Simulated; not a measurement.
InP:
Space group P6₃mc (No. 186); a = b = 4.1526 Å, c = 13.5970 Å, α = β = 90.00°, γ = 120.00°

```json
[
 {"atom": "In", "site": "2b", "symmetry": "3m.", "x": "0.6667", "y": "0.3333", "z": "0.0000"},
 {"atom": "P", "site": "2b", "symmetry": "3m.", "x": "0.6667", "y": "0.3333", "z": "0.1877"},
 {"atom": "In", "site": "2a", "symmetry": "3m.", "x": "0.0000", "y": "0.0000", "z": "0.2501"},
 {"atom": "P", "site": "2a", "symmetry": "3m.", "x": "0.0000", "y": "0.0000", "z": "0.4372"}
]
```

Relaxed with PBEsol.

**Question.** Which orbitals make up the states near the band edges at the PBEsol level (PAW)?

**Answer.** Top 1 eV of the valence band: P 3p 81 %, In 5p 16 %. Bottom 1 eV of the conduction band: In 5s 33 %, P 3s 26 %, P 3p 19 %, In 5p 19 %. Projections are on Löwdin-orthogonalised atomic valence shells; empty p or d shells of many metals are not among them.

**Question.** Tabulate the density of states.

**Answer.** States/eV per cell of 8 atoms, in 0.25 eV bins, energy from the valence-band maximum.

```
E (eV)  total  P 3p  In 5p  In 5s
------  -----  ----  -----  -----
-7.85    0.00  0.00   0.00   0.00
-7.60    0.00  0.00   0.00   0.00
-7.35    0.00  0.00   0.00   0.00
-7.10    0.00  0.00   0.00   0.00
-6.85    0.00  0.00   0.00   0.00
-6.60    0.00  0.00   0.00   0.00
-6.35    0.00  0.00   0.00   0.00
-6.10    0.00  0.00   0.00   0.00
-5.85    1.84  0.87   0.13   0.80
-5.60    7.81  3.62   0.48   3.46
-5.35    6.03  2.79   0.53   2.32
-5.10    3.39  1.56   0.28   1.23
-4.85    2.44  1.13   0.20   0.82
-4.60    2.29  1.07   0.21   0.70
-4.35    1.55  0.73   0.13   0.45
-4.10    1.26  0.60   0.11   0.35
-3.85    1.06  0.51   0.09   0.28
-3.60    1.31  0.68   0.24   0.23
-3.35    3.67  2.09   1.15   0.24
-3.10    4.93  2.89   1.54   0.28
-2.85    4.20  2.53   1.25   0.23
-2.60    6.23  3.88   1.81   0.30
-2.35    5.77  3.75   1.62   0.21
-2.10    5.97  4.04   1.60   0.15
-1.85    6.89  4.77   1.74   0.17
-1.60    7.48  5.37   1.76   0.14
-1.35    7.82  5.80   1.72   0.10
-1.10    5.94  4.53   1.18   0.07
-0.85    3.62  2.85   0.63   0.04
-0.60    2.47  2.02   0.37   0.01
-0.35    1.54  1.31   0.18   0.00
-0.10    0.49  0.44   0.04   0.00
0.15     0.00  0.00   0.00   0.00
0.40     0.00  0.00   0.00   0.00
0.65     0.00  0.00   0.00   0.00
0.90     0.01  0.00   0.00   0.00
1.15     0.03  0.01   0.00   0.01
1.40     0.17  0.04   0.02   0.06
1.65     1.32  0.20   0.39   0.36
1.90     3.32  0.57   1.01   0.87
2.15     4.99  0.99   1.48   1.28
2.40     6.89  1.50   2.10   1.65
2.65     5.87  1.43   1.79   1.27
2.90     4.71  1.30   1.29   1.08
3.15     4.27  1.35   1.03   1.00
3.40     4.45  1.29   1.38   0.80
3.65     7.89  1.87   3.37   1.07
3.90     3.03  0.80   1.23   0.42
4.15     5.00  1.19   2.29   0.52
4.40     7.23  1.48   3.85   0.40
4.65     6.62  1.40   3.39   0.40
4.90     7.13  1.40   3.78   0.30
5.15     5.56  1.05   2.85   0.22
5.40     6.17  1.19   3.05   0.23
```

Space group P6_3mc. The start of the workflow was typed in or built on a structure type; the Crystallography Open Database copy checked does not list it. It is not the phase usual at ambient conditions (space group No. 216). Symmetry was held in the PBEsol relaxation; its stability against distortions is not shown here. Scalar-relativistic: spin–orbit coupling is off unless named, which matters more the heavier the elements.

Potentials: the earlier of the program's two PAW sets. The files were generated under PBE; for other functionals the program regenerates the frozen cores, and for LDA and PBEsol the local potential too.
